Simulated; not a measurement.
YB (rock salt, Fm-3m) under volume change, DFT-r²SCAN with PAW potentials, scaled uniformly.

```tsv
V (Å³/atom)	E − E(relaxed) (meV/atom)	P (GPa)
17.581	50.7	10.06
18.160	21.4	6.22
18.740	?	?
19.320	0.0	0.00
19.899	?	?
20.479	17.7	-4.67
21.058	38.0	-6.54
```

**Question.** Some entries are withheld; supply them.

**Answer.** 
- 19.899, E − E(relaxed) (meV/atom): 4.6
- 19.899, P (GPa): -2.50
- 18.740, E − E(relaxed) (meV/atom): 5.1
- 18.740, P (GPa): 2.88

**Question.** What does a third-order Birch–Murnaghan fit give for B₀ and B′?

**Answer.** B₀ = 89.4 GPa, B′ = 3.8.

A made-up cell: these elements were put on the sites of a structure type; neither database checked (COD, Materials Project) lists it. Its standing as an ambient phase is unchecked. Symmetry was held in the r²SCAN relaxation. At this level the phase is mechanically unstable. The run is not spin-polarised.

Potentials: the earlier of the program's two PAW sets. The files were generated under PBE; for other functionals the program regenerates the frozen cores, and for LDA and PBEsol the local potential too.
